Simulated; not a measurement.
Input and command of a calculation (plane waves; scalar-relativistic PAW potentials unless the input names others):

```yaml
crystal:
  lattice:
    - [4.668420868, 0.0, 0.0]
    - [0.0, 4.668420868, 0.0]
    - [0.0, 0.0, 4.668420868]
  atoms:
    - { symbol: In, position: [0.0, 0.4357384417, 0.5] }
    - { symbol: In, position: [0.5, 0.0, 0.5] }
    - { symbol: In, position: [0.5, 0.5, 0.0] }
    - { symbol: Se, position: [0.0, 0.0, 0.0] }
basis:
  ecutwfc: 420
kpoints:
  mp_grid: { grid: [10, 10, 10] }
hamiltonian:
  xc: pbesol
  hubbard: { sites: [{ species: In, l: p, u_eff: -5.0 }] }
scf:
  occupations: { method: gaussian, width: 0.15 }
  max_iter: 80
output:
  forces: true
  eigenvalues: true
  stress: true
```

```bash
dft run input.yaml --threads 2 --pin off --max-ram 5120MiB --backend cpu --events-out ev --progress --plain --runs-dir out
```

Abridged log:
```
Basis set: ecut = 420 eV, 1935 PW (Γ), exchange–correlation on 64×64×64 points (8 copies of the dense FFT grid, shifted against one another)
Bands: 33, of which v1, the nominal top of the filled ones, is band 28 counted from 1 (27 counted from 0)
Symmetry: 4 space group operations
k-points: 216 of 1000 (time reversal used)
SCF iter   1: F=—  HF=-22013.517765 eV  |F-HF|=—  |Δ(HF+E_count)|=         —  Δρ=6.83e-2  dr2=1.45e1  ethr=3.10e-3  ⟨swp⟩=6.7  Hψ=28387  notcnv=0
SCF iter   2: F=—  HF=-22010.037548 eV  |F-HF|=—  |Δ(HF+E_count)|=    3.48e0  Δρ=2.02e-2  dr2=1.16e0  ethr=3.10e-3  ⟨swp⟩=3.0  Hψ=16380  notcnv=0  defer=120
SCF iter   3: F=—  HF=-22009.664180 eV  |F-HF|=—  |Δ(HF+E_count)|=   3.73e-1  Δρ=1.06e-2  dr2=2.09e-1  ethr=2.11e-3  ⟨swp⟩=2.0  Hψ=14688  notcnv=0  defer=125
SCF iter   4: F=—  HF=-22009.596274 eV  |F-HF|=—  |Δ(HF+E_count)|=   6.79e-2  Δρ=4.20e-3  dr2=3.20e-2  ethr=3.80e-4  ⟨swp⟩=2.0  Hψ=9016  notcnv=0  defer=129
SCF iter   5: F=—  HF=-22009.583187 eV  |F-HF|=—  |Δ(HF+E_count)|=   1.31e-2  Δρ=1.09e-3  dr2=3.54e-3  ethr=5.82e-5  ⟨swp⟩=2.0  Hψ=8948  notcnv=0  defer=128
SCF iter   6: F=—  HF=-22009.581840 eV  |F-HF|=—  |Δ(HF+E_count)|=   1.35e-3  Δρ=2.83e-4  dr2=1.09e-4  ethr=6.43e-6  ⟨swp⟩=2.0  Hψ=13057  notcnv=0  defer=128
SCF iter   7: F=—  HF=-22009.581747 eV  |F-HF|=—  |Δ(HF+E_count)|=   9.37e-5  Δρ=6.30e-5  dr2=4.26e-6  ethr=1.97e-7  ⟨swp⟩=2.0  Hψ=12984  notcnv=0  defer=128
SCF iter   8: F=—  HF=-22009.581743 eV  |F-HF|=—  |Δ(HF+E_count)|=   3.63e-6  Δρ=1.86e-5  dr2=4.69e-7  ethr=7.75e-9  ⟨swp⟩=2.0  Hψ=13015  notcnv=0  defer=125
SCF iter   9: F=-22009.581743 eV  HF=-22009.581743 eV  |F-HF|=9.68e-9  |Δ(HF+E_count)|=   8.04e-8  Δρ=5.21e-6  dr2=2.94e-8  ethr=1.82e-10  ⟨swp⟩=8.6  Hψ=33375  notcnv=0
SCF 1 converged in 9 iterations: F = -22009.581743 eV  dr2 = 2.94e-8
SCF converged after 9 iterations
Free energy (F): -22009.581743 eV
Harris-Foulkes:  -22009.581743 eV  (|F-HF|=9.68e-9)
Internal energy: -22009.560261 eV  (E = F + TS)
E sigma→0 (E₀):  -22009.571002 eV
Entropy (-TS):   -0.021482 eV (-5.371 meV/atom)
Fermi energy:    9.227537 eV
--- Forces (eV/Å), atoms counted from 1 ---
  atom   1  In     0.00000000     0.21569610     0.00000000
  atom   2  In     0.00000000    -0.33482688     0.00000000
  atom   3  In     0.00000000     0.22753662     0.00000000
  atom   4  Se     0.00000000    -0.10840130     0.00000000
--- Stress (GPa, compression-positive) ---
       -3.248359       0.000000       0.000000
        0.000000      -3.574995       0.000000
        0.000000       0.000000      -3.739879
  P = ⅓ Tr σ = -3.5211 GPa (-35.211 kbar)
Occupation matrices written to <dir>
```

Question: What should be changed?

Answer: The fault is an enormous or negative U (hamiltonian.hubbard: not typed → {"sites": [{"species": "In", "l": "p", "u_eff": -5.0}]}, the first being the value of the sound run). Setting it back cures it. The run converged all the same, with an energy at zero smearing 2.2 eV/atom below the reference's (the Hamiltonian itself differs), pressure -3.52 GPa, largest force 0.335 eV/Å, no gap on the mesh, so convergence alone doesn't show that an input is right. A reference run from the same start on usual settings converged with pressure 0.53 GPa, largest force 0.468 eV/Å, no gap on the mesh.

Time: 34 s on 2 threads of Intel(R) Xeon(R) Platinum 8488C (Sapphire Rapids) (shared host), peak memory 1.2 GiB.